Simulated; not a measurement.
Input:

CdNi$_{3}$N:
Space group Pm-3m (No. 221); a = 3.8564 Å, b = 3.8564 Å, c = 3.8564 Å, α = 90.00°, β = 90.00°, γ = 90.00°

| atom | site | symmetry | x | y | z |
|---|---|---|---|---|---|
| Cd | 1a | m-3m | 0.0000 | 0.0000 | 0.0000 |
| Ni | 3c | 4/mm.m | 0.0000 | 0.5000 | 0.5000 |
| N | 1b | m-3m | 0.5000 | 0.5000 | 0.5000 |

This is the PBE-relaxed structure.

Task: All from the unnamed program at the PBE level (PAW), unless another level is named. Predict the electronic character.

Result: metallic (no gap).

Task: Give the formation energy from the elements (no fitted shifts).

Result: -0.054 eV/atom.

Task: Next, the density of states at the Fermi level?

Result: 0.55 states/eV per atom (mean over ±0.08 eV).

The first step of the workflow began from a Materials Project structure, measured or hypothetical; the Crystallography Open Database files this formula in space group No. 221, but the cells were not matched. Its standing as an ambient phase is unchecked. The cell was relaxed with PBE under the symmetry of its start; its stability against distortions is not shown here. The run is not spin-polarised. With an odd number of electrons in the cell and no spin polarisation, the count alone makes it a metal. The references are the lowest solids computed at this level, not always the standard phases (solids in place of the gases). Spin–orbit coupling is left out wherever it is not named.

Potentials: the later of the program's two PAW sets.
